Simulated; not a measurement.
Does relaxation matter for the field gradients of SiC with yttrium replacing Si?

Start: a supercell of SiC (wurtzite type, P6_3mc) built from an entry of the Crystallography Open Database (COD), with all atoms left at the host's positions.

Space group P3m1 (No. 156); a = 6.1520, c = 10.0960 Å, γ = 120.00°.

| site | Wyckoff | site symmetry | x | y | z |
| --- | --- | --- | --- | --- | --- |
| Y | 1a | 3m. | 0.0000 | 0.0000 | 0.0000 |
| Si2 | 1a | 3m. | 0.0000 | 0.0000 | 0.5000 |
| Si3 | 3d | .m. | 0.0000 | 0.5000 | 0.0000 |
| Si4 | 3d | .m. | 0.0000 | 0.5000 | 0.5000 |
| Si9 | 3d | .m. | 0.1667 | 0.8333 | 0.2500 |
| Si10 | 3d | .m. | 0.1667 | 0.8333 | 0.7500 |
| Si15 | 1c | 3m. | 0.6667 | 0.3333 | 0.2500 |
| Si16 | 1c | 3m. | 0.6667 | 0.3333 | 0.7500 |
| C17 | 1a | 3m. | 0.0000 | 0.0000 | 0.1925 |
| C18 | 1a | 3m. | 0.0000 | 0.0000 | 0.6925 |
| C19 | 3d | .m. | 0.0000 | 0.5000 | 0.1925 |
| C20 | 3d | .m. | 0.0000 | 0.5000 | 0.6925 |
| C25 | 3d | .m. | 0.1667 | 0.8333 | 0.4425 |
| C26 | 3d | .m. | 0.1667 | 0.8333 | 0.9425 |
| C31 | 1c | 3m. | 0.6667 | 0.3333 | 0.4425 |
| C32 | 1c | 3m. | 0.6667 | 0.3333 | 0.9425 |

One atom of each set is listed.

Level of theory: DFT, PBE, plane waves and PAW, scalar-relativistic, 420 eV cutoff, Γ-centred 4×4×2 k-points, Fermi–Dirac smearing 0.01 eV, cell charge -1.

The largest force at the start is 10 eV/Å. Relaxing the ions at fixed cell moves them by 0.377 Å at most (atom 17, C) and 0.112 Å rms.

| site | moved (Å) | first shell before | first shell after | V_zz before (10²¹ V/m²) | η before |
| --- | --- | --- | --- | --- | --- |
| Y | 0.115 | 4 C at 1.87–1.94 Å | 4 C at 2.14–2.21 Å | 0.18 | 0.00 |
| Si3 | 0.046 | 4 C at 1.87–1.94 Å | 4 C at 1.81–1.94 Å | 2.15 | 0.27 |
| Si4 | 0.041 | 4 C at 1.87–1.94 Å | 4 C at 1.85–1.89 Å | 1.42 | 0.01 |
| Si9 | 0.096 | 4 C at 1.87–1.94 Å | 4 C at 1.82–1.90 Å | 1.80 | 0.18 |
| Si10 | 0.024 | 4 C at 1.87–1.94 Å | 4 C at 1.81–1.90 Å | 1.27 | 0.10 |
| Si15 | 0.012 | 4 C at 1.87–1.94 Å | 4 C at 1.89–1.90 Å | 1.88 | 0.00 |
| Si16 | 0.027 | 4 C at 1.87–1.94 Å | 4 C at 1.87–1.89 Å | 1.43 | 0.00 |
| C17 | 0.377 | 3 Si at 1.87 Å, 1 Y at 1.94 Å | 3 Si at 1.82 Å, 1 Y at 2.21 Å; also 1 Si at 2.72 Å | -2.26 | 0.00 |
| C19 | 0.039 | 4 Si at 1.87–1.94 Å | 4 Si at 1.89–1.94 Å | 0.21 | 0.53 |
| C26 | 0.242 | 3 Si at 1.87–1.94 Å, 1 Y at 1.87 Å | 3 Si at 1.81 Å, 1 Y at 2.14 Å | -2.56 | 0.23 |

Task: What are V_zz and η after the relaxation?

Result: 

| site | V_zz after | η after | change of V_zz |
| --- | --- | --- | --- |
| Y | -6.29 | 0.00 | -6.47 |
| Si3 | 2.81 | 0.13 | +0.66 |
| Si4 | -0.62 | 0.46 | -2.04 |
| Si9 | 1.37 | 1.00 | – |
| Si10 | -1.54 | 0.32 | -2.81 |
| Si15 | 0.49 | 0.00 | -1.39 |
| Si16 | 0.082 | 0.00 | -1.34 |
| C17 | -2.74 | 0.00 | -0.48 |
| C19 | -0.32 | 0.95 | – |
| C26 | -2.79 | 0.04 | -0.23 |

The largest change of V_zz along a kept axis is on Y, from 0.18 to -6.29. In per cent, |V_zz| changes by -94 to +31 on Si, +9 to +21 on C (all sites that start above 0.5, bar those whose gradient vanishes or changes sign or whose main axis turns by over 40°). Where |V_zz| stays above 0.1 and the axes keep their order, η moves most on Si4, from 0.01 to 0.46. V_zz changes sign on Si4 (axis turned by 18°), Si10 (axis turned by 27°), Y (same axis). On Si9, C19, C20 (not all in the table) the largest principal value lies along another axis in the second run, so the two V_zz can't be compared directly. The table leaves out 6 of the 16 sites, with |V_zz| up to 1.64; their tensors move by 0.70 at most along any direction. The statements above cover all sites. The host's own positions weren't relaxed first, so part of the change far from the defect can be the host's relaxation.

The defect repeats with the cell of 32 atoms, so it feels its images: sites between two images don't show the values beside a lone defect, and zeros or small values of η there can come from the images' arrangement. C and Si carry a gradient in the pure host already, so the values there aren't the defect's effect alone. A uniform background compensates the cell's charge. Without spin–orbit coupling (the program notes it for Y) the gradients can shift by some per cent, and by up to a factor of two, as the program warns.
Before: Forces reach 0.9 eV/Å even beyond 5.5 Å from the defect, so the host's positions may themselves be off equilibrium. The cell keeps the host's lattice, where the PBE pressure is 14 GPa (in a charged cell this depends on the convention for the mean potential). The neighbours have not yet relaxed around the defect (largest force 10 eV/Å), so the values at and beside it are those of a strained start, not of the defect in a real crystal.
After: The relaxation keeps the site symmetry 3m of the start, so the impurity can move only along its axis; a start off the site could end lower. The cell keeps the host's lattice, where the PBE pressure is 11 GPa (in a charged cell this depends on the convention for the mean potential).

Cost: of two timed runs behind this (inputs of 32 atoms), the shorter needed 14 s of wall time and the longer 40 s, on one thread of AMD EPYC 9R45 (Zen 5). Launch command: `dft run input.yaml --threads 1 --pin off --max-ram 3072MiB --backend cpu --events-out ev --progress --plain --runs-dir out`. The machines were shared, and the program was a development build.
